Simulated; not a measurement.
Ca (fcc (Cu type)), relaxed and computed with several functionals (plane waves, PAW). Much of their spread follows the volume that each gives.

| functional | V (Å³/atom) | K_Hill (GPa) |
|---|---|---|
| LDA | 37.98 | 19.6 |
| PBE | 42.18 | 17.5 |
| PBEsol | 40.58 | 18.1 |
| PBE+D3(BJ) | 40.13 | ? |

### Question
Fit a straight line to ln K against ln V and predict the withheld value.

### Answer
Least squares on the 3 shown rows: ln K = -1.09 × ln V + (6.938). For PBE+D3(BJ) this gives 18.4. The run itself gave 18.5, close to the line.

All cells were relaxed under the symmetry of their starts (and spin orders); stability against distortions was not tested throughout.

Potentials: the earlier of the program's two PAW sets. The files were generated under PBE; for other functionals the program regenerates the frozen cores, and for LDA and PBEsol the local potential too.

The program is a plane-wave DFT code.
